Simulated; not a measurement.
Input file for the unnamed code:

Unnamed-code input:
```yaml
crystal:
  lattice:
    - [4.2085112098, 1.567211436, 0.0]
    - [-4.2085112098, 1.567211436, 0.0]
    - [-3.6141564188, 0.0, 6.4655576679]
  atoms:
    - { symbol: P, position: [0.1386893399, 0.8613106601, 0.0250038032] }
    - { symbol: P, position: [0.8613106601, 0.1386893399, 0.9749961968] }
    - { symbol: P, position: [0.398754516, 0.601245484, 0.6004436243] }
    - { symbol: P, position: [0.601245484, 0.398754516, 0.3995563757] }
    - { symbol: W, position: [0.8423845133, 0.1576154867, 0.2939131972] }
    - { symbol: W, position: [0.1576154867, 0.8423845133, 0.7060868028] }
kpoints:
  mp_grid: { grid: [14, 14, 7] }
basis: { xc_grid: 2 }
hamiltonian:
  xc: lda
  pseudopotentials: { kind: paw }
scf:
  occupations: { method: gaussian, width: 0.05 }
relax:
  f_tol: 0.002
  max_steps: 60
  cell: { stress_tol: 0.015 }
output: { eigenvalues: true }
```

Output (shortened):

```
Relaxation: its limit of steps is 60 (relax.max_steps)
Pseudopotentials: kind: paw
Pseudopotential: P, paw, valence charge 5
Pseudopotential: W, paw, valence charge 14
Functional definition: SPW92
Crystal: 6 atoms, lattice volume = 85.289 Å³
Basis set: ecut = 420 eV, 1679 PW (Γ), exchange–correlation on 64×64×100 points (8 copies of the dense FFT grid, shifted against one another)
Bands: 30, of which v1, the nominal top of the filled ones, is band 24 counted from 1 (23 counted from 0)
Symmetry: 4 space group operations
Space group: C2/m (ITA 12), of the structure as read, at distance tolerance 4.4e-5 Å
k-points: 372 of 1372
PAW frozen core: P, regenerated for the run's functional, and the local potential with it
PAW frozen core: W, regenerated for the run's functional, and the local potential with it
Initial wavefunctions: pseudopotential atomic-orbital guess
Eigensolver: davidson
Functional: x = slater, c = lda
all-band conjugate gradients solve this SCF's bands
SCF 1 converged in 6 iterations: F = -23166.538029 eV  dr2 = 3.16e-8
relax step   1: F+E_penalty+E_count = -23166.53802920 eV  Δ(F+E_penalty+E_count) = +0.000e0 eV  max|allowed force component| = 6.017e-3 eV/Å  Δτ_max = 0.0000 Å  P = -0.008 GPa  Ω = 85.289 Å³  (6 SCF iters, dr2 threshold 1.00e-7 eV, accepted)
density extrapolation: transplant  |δρ|_rms = 4.106e-2 e/Å³  SAD shift = 9.679e-4 e/Å³
Crystal: 6 atoms, lattice volume = 85.284 Å³
Initial density: handed on by an earlier stage of this run
Initial wavefunctions: those handed on with the density
SCF 2 converged in 4 iterations: F = -23166.538047 eV  dr2 = 4.89e-9
relax step   2: F+E_penalty+E_count = -23166.53804675 eV  Δ(F+E_penalty+E_count) = -1.755e-5 eV  max|allowed force component| = 3.649e-3 eV/Å  Δτ_max = 0.0008 Å  P = -0.013 GPa  Ω = 85.284 Å³  energy of the carried Pulay correction = +1.699e-6 eV  (4 SCF …
density extrapolation: transplant  |δρ|_rms = 4.107e-2 e/Å³  SAD shift = 3.238e-4 e/Å³
Crystal: 6 atoms, lattice volume = 85.281 Å³
SCF 3 converged in 4 iterations: F = -23166.538050 eV  dr2 = 8.81e-10
relax step   3: F+E_penalty+E_count = -23166.53805037 eV  Δ(F+E_penalty+E_count) = -3.614e-6 eV  max|allowed force component| = 1.002e-3 eV/Å  Δτ_max = 0.0002 Å  P = +0.001 GPa  Ω = 85.281 Å³  energy of the carried Pulay correction = +2.976e-6 eV  (4 SCF …
density extrapolation: transplant  |δρ|_rms = 4.108e-2 e/Å³  SAD shift = 7.217e-5 e/Å³
Crystal: 6 atoms, lattice volume = 85.280 Å³
SCF 4 converged in 4 iterations: F = -23166.538051 eV  dr2 = 1.13e-10
relax step   4: F+E_penalty+E_count = -23166.53805126 eV  Δ(F+E_penalty+E_count) = -8.973e-7 eV  max|allowed force component| = 3.895e-4 eV/Å  Δτ_max = 0.0001 Å  P = +0.002 GPa  Ω = 85.280 Å³  energy of the carried Pulay correction = +3.417e-6 eV  (4 SCF …
Crystal: 6 atoms, lattice volume = 85.280 Å³
Initial wavefunctions: pseudopotential atomic-orbital guess (no wavefunctions were taken with the density)
SCF 5 converged in 5 iterations: F = -23166.538049 eV  dr2 = 1.42e-12
relax step   5: F+E_penalty+E_count = -23166.53804876 eV  Δ(F+E_penalty+E_count) = +2.499e-6 eV  max|allowed force component| = 3.871e-4 eV/Å  Δτ_max = 0.0000 Å  P = +0.002 GPa  Ω = 85.280 Å³  stress off target by 6.58e-3 GPa  SCF on the basis re-selected at …
SCF converged after 5 iterations
Stability not checked: this state was not tested for a lower state beside it, because too few of the mixer's solves of this state at the end of the SCF gave a …
Free energy (F): -23166.538049 eV
Harris-Foulkes:  -23166.538049 eV  (|F-HF|=2.18e-11)
Internal energy: -23166.535927 eV  (E = F + TS)
E sigma→0 (E₀):  -23166.536988 eV
Entropy (-TS):   -0.002122 eV (-0.354 meV/atom)
Fermi energy:    15.984424 eV
--- Per-component energies (eV) ---
  E_band       = -181.661154
  E_kinetic    = 1205.252264
  E_local      = -2125.494146  (includes V_loc(G=0)·N_el)
  E_nonlocal   = 151.862694
  E_hartree    = 807.804480
  E_xc         = -784.315416
  E_vxc        = -733.773908  (∫ρ·V_xc dr)
  E_paw        = -18780.462491  (= ΣΔE_a)
  E_vpaw       = -295.116879  (= ΣTr[D̂ρ^β])
  E_aug_tail   = -0.000113  (compensation charges beyond the density's cutoff)
  E_ewald      = -3642.218911
  E_core_change = 1.035712  (= ΣΔE_core)
  E_smearing   = -0.002122  (= −TS)
  E_closure    = 0.000000  (closes the sum)
  Σ components = -23166.538049   (vs F -23166.538049, Δ=0.00e0)
--- Forces (eV/Å), atoms counted from 1 ---
  atom   1  P     -0.00006668     0.00000000     0.00000559
  atom   2  P      0.00006668     0.00000000    -0.00000559
  atom   3  P      0.00038714     0.00000000     0.00013119
  atom   4  P     -0.00038714     0.00000000    -0.00013119
  atom   5  W      0.00012720     0.00000000     0.00036556
  atom   6  W     -0.00012720     0.00000000    -0.00036556
  max |Σ_I F_I| component: 0.00e0 eV/Å
--- Stress (GPa, compression-positive) ---
        0.005073       0.000000      -0.002839
        0.000000      -0.000141       0.000000
       -0.002839       0.000000       0.001253
  P = ⅓ Tr σ = 0.0021 GPa (0.021 kbar)
  The stress holds the Pulay correction. Without it, at fixed plane waves, as pw.x and ABINIT print it: P = -0.0570 GPa
  The stress includes an estimate of the error left by incomplete SCF convergence (largest component  0.0000 GPa; it does not cover the PAW one-centre terms).
--- Band table (eV; the first three rows and the last of 372) ---
  k-point 0: bands = ["-58.0912", "-58.0763", "-22.6343", "-22.3823", "-22.3595", "-22.3481", "-22.3315", "-22.3277", "0.3547", "2.7305", "5.0243", "7.4313", "8.0683", "9.2172", "9.3887", "12.1667", "12.3402", "12.3571", "12.6628", "12.9223", "13.6437", …
  k-point 1: bands = ["-58.0912", "-58.0763", "-22.6318", "-22.3843", "-22.3598", "-22.3479", "-22.3312", "-22.3285", "0.4283", "2.5165", "5.1844", "7.4112", "8.1174", "9.2818", "9.4977", "11.8121", "12.1922", "12.4783", "12.5447", "13.0497", "13.6447", …
  k-point 2: bands = ["-58.0912", "-58.0764", "-22.6262", "-22.3893", "-22.3604", "-22.3471", "-22.3306", "-22.3303", "0.6415", "2.0510", "5.4651", "7.3675", "8.3246", "9.3961", "9.7517", "11.1739", "12.0490", "12.4282", "12.4860", "13.0415", "13.4862", …
  k-point 371: bands = ["-58.0911", "-58.0763", "-22.6328", "-22.3973", "-22.3608", "-22.3499", "-22.3317", "-22.3314", "2.3156", "2.6354", "3.7067", "4.5496", "8.2111", "8.7733", "12.1744", "12.3907", "12.5260", "12.5371", "12.9192", "13.4994", "13.9358", …
  band table: 30 of 30 bands, residual norms ≤ 1.0e-3 eV
--- Relaxed structure (4 steps of the walk, 4 accepted, 1 SCFs on fresh bases) ---
  F+E_penalty+E_count = -23166.53804876 eV   max|allowed force component| = 3.871e-4 eV/Å   (the final SCF, on the basis selected at the relaxed cell)
to start a new deck from the relaxed geometry:
  cell:  # Å, volume = 85.2795 Å³
    - [4.208051740647874, 1.5669438671306466, -0.0012053956963320788]
    - [-4.208051740647874, 1.5669438671306466, 0.0012053956963320788]
    - [-3.615613694709731, 4.757620137860013e-19, 6.467700309528004]
  atoms:
    - { symbol: P, position: [0.13864791319548467, 0.8613520868045156, 0.024905591014488117] }
    - { symbol: P, position: [0.8613520868045156, 0.13864791319548464, 0.9750944089855124] }
    - { symbol: P, position: [0.39878396066118904, 0.6012160393388111, 0.6005070545735691] }
    - { symbol: P, position: [0.6012160393388112, 0.39878396066118904, 0.399492945426431] }
    - { symbol: W, position: [0.8423311774237116, 0.1576688225762884, 0.2938501456343833] }
    - { symbol: W, position: [0.15766882257628834, 0.8423311774237117, 0.7061498543656167] }
```

Cost: roughly 4 core-minutes on shared cores.

The workflow started from a Materials Project entry (that database holds measured and hypothetical structures alike); the Crystallography Open Database files this formula in space group No. 12, but the cells were not matched. Whether it is the stable phase at ambient conditions was not checked. The cell was relaxed with LDA under the symmetry of its start; whether a distortion lowers the energy is not shown. No spin polarisation was allowed. Scalar-relativistic: spin–orbit coupling is off unless named, which matters more the heavier the elements.

Potentials: the later of the program's two PAW sets.

The unnamed code is a plane-wave DFT program.
